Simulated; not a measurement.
Cs₂TcF₆:
```
Cs2TcF6
1.0
    6.26445     0.00000     0.00000
   -3.13222     5.42517     0.00000
    0.00000     0.00000     4.98496
Cs Tc F
2 1 6
Direct
  0.66667   0.33333   0.70280
  0.33333   0.66667   0.29720
  0.00000   0.00000   0.00000
  0.14959   0.85041   0.78422
  0.85041   0.14959   0.21578
  0.14959   0.29918   0.78422
  0.85041   0.70082   0.21578
  0.70082   0.85041   0.78422
  0.29918   0.14959   0.21578
```
The run started spin-polarised and ended ferromagnetic.

Relaxed with r²SCAN. Special points in fractions of this cell's reciprocal vectors: Γ (0.000, 0.000, 0.000); M (0.500, 0.000, 0.000); K (0.333, 0.333, 0.000); A (0.000, 0.000, 0.500); L (0.500, 0.000, 0.500); H (0.333, 0.333, 0.500).

**Question.** List the band energies nearest the valence-band maximum at these points for DFT-r²SCAN with PAW potentials.

**Answer.** In eV from the valence-band maximum; about four levels below and three above (degenerate sets whole), none deeper than 8.9 eV; points with the same levels are listed once.

```tsv
k	below	above
Γ ↑	-2.99 -2.99 -0.16 -0.04 -0.04	4.45 4.45 5.82
M ↑	-3.05 -0.16 -0.06 0.00	4.16 4.45 7.34
K ↑	-3.08 -3.08 -0.15 -0.04 -0.04	4.28 4.28 7.38
A ↑	-3.03 -3.03 -0.09 -0.09 -0.06	4.32 4.32 7.33 7.33
L ↑	-3.02 -0.16 -0.05 -0.01	4.27 4.39 7.55
H ↑	-3.08 -3.08 -0.10 -0.10 -0.01	4.33 4.33 7.97 7.97
Γ ↓	-2.92 -2.80 -2.75 -2.75	2.84 2.86 2.86
M ↓	-3.02 -2.86 -2.86 -2.81	2.84 2.91 2.94
K ↓	-3.04 -2.86 -2.84 -2.84	2.87 2.91 2.91
A ↓	-3.04 -3.04 -2.90 -2.78 -2.78	2.85 2.85 2.90
L ↓	-3.04 -2.94 -2.88 -2.78	2.83 2.90 2.95
H ↓	-3.09 -3.09 -2.90 -2.83 -2.83	2.87 2.87 2.95
```

Space group P-3m1. The first step of the workflow began from a Materials Project structure, measured or hypothetical; the Crystallography Open Database files this formula in space group No. 164, but the cells were not matched. Whether it is the stable phase at ambient conditions was not checked. The cell was relaxed with r²SCAN under the symmetry of its start; whether a distortion lowers the energy is not shown. The final state is ferromagnetic, chosen from 5 collinear starts compared on coarse meshes (the four antiferromagnetic ones came out marginally lower, which counted as a tie, and ties went to the first), not a proven ground state. Other orbital occupations within this spin state were not tried. No Hubbard U is applied. Scalar-relativistic: spin–orbit coupling is off unless named, which matters more the heavier the elements.

Potentials: the later of the program's two PAW sets.
